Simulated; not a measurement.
Input:

Input:
```yaml
crystal:
  lattice:
    - [2.7380822012, 0.0, 0.0]
    - [-1.3690411006, 2.3712487439, 0.0]
    - [0.0, 0.0, 31.0]
  periodic: [true, true, false]
  atoms:
    - { symbol: Ag, position: [0.3333333333, 0.6666666667, 0.4601141233] }
    - { symbol: Ag, position: [0.6666666667, 0.3333333333, 0.5398858767] }
kpoints:
  mp_grid: { grid: [24, 24, 1] }
basis: { xc_grid: 2 }
hamiltonian:
  xc: pbe
  pseudopotentials: { kind: paw }
scf:
  occupations: { method: gaussian, width: 0.1 }
relax:
  f_tol: 0.005
  max_steps: 150
output:
  eigenvalues: true
  stress: true
  write_potential: true
  volumetric_format: []
```

Output (shortened):

```
WARN output.stress: scf.convergence.dr2_threshold = 2.5e-8 eV (the default of a walk held to its f_tol) is looser than the 2e-10 eV advised for a printed …
Relaxation: its limit of steps is 150 (relax.max_steps)
Pseudopotentials: kind: paw
Pseudopotential: Ag, paw, valence charge 19
Functional definition: PBE
Crystal: 2 atoms, lattice volume = 201.273 Å³
Basis set: ecut = 420 eV, 3949 PW (Γ), exchange–correlation on 40×40×432 points (8 copies of the dense FFT grid, shifted against one another)
Bands: 23, of which v1, the nominal top of the filled ones, is band 19 counted from 1 (18 counted from 0)
Symmetry: 12 space group operations
Space group: P-3m1 (ITA 164), of the structure as read, at distance tolerance 5.9e-5 Å
k-points: 61 of 576
Initial wavefunctions: pseudopotential atomic-orbital guess
Eigensolver: davidson
Functional: x = pbe(κ = 0.804, μ = 0.2195149727645171), c = pbe(β = 0.06672455060314922)
all-band conjugate gradients solve this SCF's bands
SCF 1 converged in 6 iterations: F = -15180.356001 eV  dr2 = 7.35e-8
relax step   1: F+E_penalty+E_count = -15180.35600149 eV  Δ(F+E_penalty+E_count) = +0.000e0 eV  max|allowed force component| = 2.367e-1 eV/Å  Δτ_max = 0.0000 Å  (6 SCF iters, dr2 threshold 6.25e-7 eV, accepted)
density extrapolation: transplant  |δρ|_rms = 1.173e-2 e/Å³  SAD shift = 1.922e-1 e/Å³
Crystal: 2 atoms, lattice volume = 201.273 Å³
Initial density: handed on by an earlier stage of this run
Initial wavefunctions: those handed on with the density
SCF 2 converged in 6 iterations: F = -15180.367644 eV  dr2 = 6.40e-7
relax step   2: F+E_penalty+E_count = -15180.36764430 eV  Δ(F+E_penalty+E_count) = -1.164e-2 eV  max|allowed force component| = 7.492e-2 eV/Å  Δτ_max = 0.0892 Å  (6 SCF iters, dr2 threshold 3.50e-6 eV, accepted)
density extrapolation: transplant  |δρ|_rms = 1.146e-2 e/Å³  SAD shift = 7.994e-2 e/Å³
Crystal: 2 atoms, lattice volume = 201.273 Å³
SCF 3 converged in 6 iterations: F = -15180.369239 eV  dr2 = 1.35e-7
relax step   3: F+E_penalty+E_count = -15180.36923895 eV  Δ(F+E_penalty+E_count) = -1.595e-3 eV  max|allowed force component| = 3.365e-2 eV/Å  Δτ_max = 0.0370 Å  (6 SCF iters, dr2 threshold 3.51e-7 eV, accepted)
density extrapolation: transplant  |δρ|_rms = 1.156e-2 e/Å³  SAD shift = 2.445e-2 e/Å³
Crystal: 2 atoms, lattice volume = 201.273 Å³
SCF 4 converged in 7 iterations: F = -15180.369610 eV  dr2 = 8.01e-10
relax step   4: F+E_penalty+E_count = -15180.36961027 eV  Δ(F+E_penalty+E_count) = -3.713e-4 eV  max|allowed force component| = 5.825e-4 eV/Å  Δτ_max = 0.0113 Å  (7 SCF iters, dr2 threshold 1.13e-7 eV, accepted)
Crystal: 2 atoms, lattice volume = 201.273 Å³
SCF 5 converged in 2 iterations: F = -15180.369610 eV  dr2 = 1.61e-9
relax step   5: F+E_penalty+E_count = -15180.36961027 eV  Δ(F+E_penalty+E_count) = +4.748e-10 eV  max|allowed force component| = 5.813e-4 eV/Å  Δτ_max = 0.0000 Å  (2 SCF iters, accepted)
WARN: The output density's exchange-correlation potential varies sharply where the density is thin …
SCF converged after 2 iterations
Stability not checked: this state was not tested for a lower state beside it, because too few of the mixer's solves of this state at the end of the SCF gave a …
Free energy (F): -15180.369610 eV
Harris-Foulkes:  -15180.369610 eV  (|F-HF|=9.80e-10)
Internal energy: -15180.365328 eV  (E = F + TS)
E sigma→0 (E₀):  -15180.367469 eV
Entropy (-TS):   -0.004282 eV (-2.141 meV/atom)
Fermi energy:    -4.661188 eV
--- Per-component energies (eV) ---
  E_band       = -1295.615747
  E_kinetic    = 1056.590095
  E_local      = -129005.464806  (includes V_loc(G=0)·N_el)
  E_nonlocal   = 160.161551
  E_hartree    = 63893.599236
  E_xc         = -369.657275
  E_vxc        = -469.595460  (∫ρ·V_xc dr)
  E_paw        = -7804.753247  (= ΣΔE_a)
  E_vpaw       = -824.505140  (= ΣTr[D̂ρ^β])
  E_aug_tail   = 0.000607  (compensation charges beyond the density's cutoff)
  E_ewald      = 56889.158511
  E_smearing   = -0.004282  (= −TS)
  E_closure    =  0.000000  (closes the sum)
  Σ components = -15180.369610   (vs F -15180.369610, Δ=0.00e0)
--- Forces (eV/Å), atoms counted from 1 ---
  atom   1  Ag     0.00000000     0.00000000     0.00058129
  atom   2  Ag     0.00000000     0.00000000    -0.00058129
  max |Σ_I F_I| component: 0.00e0 eV/Å
--- 2D stress c σ (N/m, compression-positive) ---
        5.951874       0.000000       0.000000
        0.000000       5.951874       0.000000
        0.000000       0.000000       0.000000
  P = ½ c Tr σ = 5.9519 N/m
  The stress holds the Pulay correction. Without it, at fixed plane waves: P = 5.9113 N/m
  The stress includes an estimate of the error left by incomplete SCF convergence (largest component -0.0020 N/m; it does not cover the PAW one-centre terms).
--- Band table (eV; the first three rows and the last of 61) ---
  k-point 0: bands = ["-96.3920", "-96.3880", "-59.8265", "-59.7898", "-59.7898", "-59.7852", "-59.7852", "-59.7773", "-11.6041", "-11.0883", "-9.5704", "-9.2114", "-9.2114", "-9.1510", "-9.1510", "-7.8633", "-7.8633", "-7.5880", "-7.5880", "-7.0130", …
  k-point 1: bands = ["-96.3915", "-96.3876", "-59.8259", "-59.7939", "-59.7908", "-59.7891", "-59.7861", "-59.7769", "-11.5473", "-11.0418", "-9.5635", "-9.2318", "-9.1795", "-9.1708", "-9.1197", "-7.9318", "-7.8739", "-7.6466", "-7.5903", "-6.9466", …
  k-point 2: bands = ["-96.3902", "-96.3864", "-59.8243", "-59.8057", "-59.8004", "-59.7938", "-59.7889", "-59.7759", "-11.3813", "-10.9082", "-9.5461", "-9.2879", "-9.2234", "-9.0850", "-9.0272", "-8.0971", "-7.9038", "-7.7956", "-7.5978", "-6.7819", …
  k-point 60: bands = ["-96.3617", "-96.3617", "-59.9554", "-59.9511", "-59.9511", "-59.9451", "-59.7691", "-59.7691", "-9.7718", "-9.5270", "-9.5270", "-9.1431", "-9.0829", "-9.0829", "-9.0437", "-8.5069", "-7.8389", "-7.8389", "0.5813", "0.5813", "0.6300", "2.8237", "2.8240"]
  band table: 23 of 23 bands, residual norms ≤ 1.0e-3 eV
--- Relaxed structure (5 steps of the walk, 5 accepted, 0 SCFs on fresh bases) ---
  F+E_penalty+E_count = -15180.36961027 eV   max|allowed force component| = 5.813e-4 eV/Å
  cell:  # Å, volume = 201.2729 Å³
    - [2.7380822012062267, 0.0, 0.0]
    - [-1.3690411006031133, 2.3712487438946073, 0.0]
    - [0.0, 0.0, 31.0]
  atoms:
    - { symbol: Ag, position: [0.33333333333333337, 0.6666666666666667, 0.45806474856272206] }
    - { symbol: Ag, position: [0.6666666666666666, 0.33333333333333337, 0.5419352514372778] }
```

Cost: around 70 core-seconds (rough) on shared cores.

This run is a variant of the relaxed cell: strain -4 % along x, -4 % along y, atoms relaxed.

The layer was typed in or built on a layer type; whether it exists free-standing was not checked. The strained cell keeps its size and symmetry.

Potentials: the later of the program's two PAW sets.

The program is a plane-wave DFT code.
